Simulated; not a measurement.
Ga2S3 in space group Cc (No. 9; Pearson symbol mS20) under volume change, plane-wave PAW PBEsol, shape and atoms relaxed at each volume.

| V (Å³/atom) | E − E(relaxed) (meV/atom) | P (GPa) | gap on the k-mesh (eV) |
|---|---|---|---|
| 19.416 | 22.8 | 4.27 | 1.91 |
| 20.057 | … | … | … |
| 20.697 | 2.2 | 1.12 | 1.80 |
| 21.337 | 0.0 | 0.00 | 1.76 |
| 21.977 | 1.8 | -0.89 | 1.72 |
| 22.617 | … | … | … |
| 23.257 | 14.6 | -2.20 | 1.67 |

### Question
What belongs in the gaps?

### Answer

- 20.057, E − E(relaxed) (meV/atom): 9.4
- 20.057, P (GPa): 2.53
- 20.057, gap on the k-mesh (eV): 1.85
- 22.617, E − E(relaxed) (meV/atom): 6.9
- 22.617, P (GPa): -1.61
- 22.617, gap on the k-mesh (eV): 1.69

### Question
What does a third-order Birch–Murnaghan fit give for V₀, B₀ and B′?

### Answer
V₀ = 21.34 Å³/atom, B₀ = 33.5 GPa, B′ = 6.4.

### Question
How does the gap respond to pressure near equilibrium?

### Answer
dE_g/d ln V ≈ -1.3 eV, so dE_g/dP = −(dE_g/d ln V)/B₀ ≈ 39 meV/GPa (for the gap sampled on this mesh).

The first step of the workflow began from a Materials Project structure, measured or hypothetical; the Crystallography Open Database files this formula in space group No. 9, but the cells were not matched. Its standing as an ambient phase is unchecked. Symmetry was held in the PBEsol relaxation; whether a distortion lowers the energy is not shown. Scalar-relativistic: spin–orbit coupling is off unless named, which matters more the heavier the elements.

Potentials: the later of the program's two PAW sets.
